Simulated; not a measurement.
KMgH3:
```
KMgH3
1.0
    3.97639     0.00000     0.00000
    0.00000     3.97639     0.00000
    0.00000     0.00000     3.97639
K Mg H
1 1 3
Cartesian
  0.00000   0.00000   0.00000
  1.98820   1.98820   1.98820
  1.98820   0.00000   1.98820
  0.00000   1.98820   1.98820
  1.98820   1.98820   0.00000
```

Tensor components refer to the Cartesian frame of this cell.

Task: Give the high-frequency dielectric tensor and the Born effective charge tensors of the independent atoms from DFPT, plane-wave PAW PBEsol.

Result: 
ε∞:
```
3.70  0.00  0.00
0.00  3.70  0.00
0.00  0.00  3.70
```
Z* of atom 1 (K), rows: field, columns: displacement, in e:
```
0.97  0.00  0.00
0.00  0.97  0.00
0.00  0.00  0.97
```
Z* of atom 2 (Mg), rows: field, columns: displacement, in e:
```
1.86  0.00  0.00
0.00  1.86  0.00
0.00  0.00  1.86
```
Z* of atom 3 (H), rows: field, columns: displacement, in e:
```
-0.81   0.00   0.00
 0.00  -1.22   0.00
 0.00   0.00  -0.81
```

Space group Pm-3m (cubic perovskite). The workflow started from a Materials Project entry (that database holds measured and hypothetical structures alike); the Crystallography Open Database files this formula in space group No. 221, but the cells were not matched. Whether it is the stable phase at ambient conditions was not checked. Symmetry was held in the PBEsol relaxation; whether a distortion lowers the energy is not shown.

Potentials: the later of the program's two PAW sets.
